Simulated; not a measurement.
Co$_{3}$C in space group Fm-3m (No. 225; C on 4a, Co on 4b, Co on 8c), r²SCAN (plane waves, PAW), all energies at zero smearing, with the estimated change up to a 700 eV cutoff added, with one set of potentials and settings (totals compare only within such a set). Cell of 4 atoms (1 C, 3 Co): -15642.454 eV.

| element | reference phase | E (eV/atom) |
|---|---|---|
| C | P6_3/mmc, 4 atoms in the cell | -251.6688 |
| Co | Fm-3m, 1 atoms in the cell, spin-polarised | -5131.5563 |

Formation energy per atom, worked out: (-15642.454 − 1×(-251.6688) − 3×(-5131.5563))/4 = 0.971 eV/atom (94 kJ per mol of atoms), at 0 K, without zero-point energy or fitted corrections.

A made-up cell: these elements were put on the sites of a structure type; neither database checked (COD, Materials Project) lists it. Whether it is the stable phase at ambient conditions was not checked. The cell was relaxed with r²SCAN under the symmetry of its start; its stability against distortions is not shown here. Spin order of the final state: ferromagnetic, chosen from 3 collinear starts compared on coarse meshes (ties went to the first, and starts can fall back to one state), not a proven ground state. Other orbital occupations within this spin state were not tried. The references are the lowest solids computed at this level, not always the standard phases.

Potentials: the earlier of the program's two PAW sets.
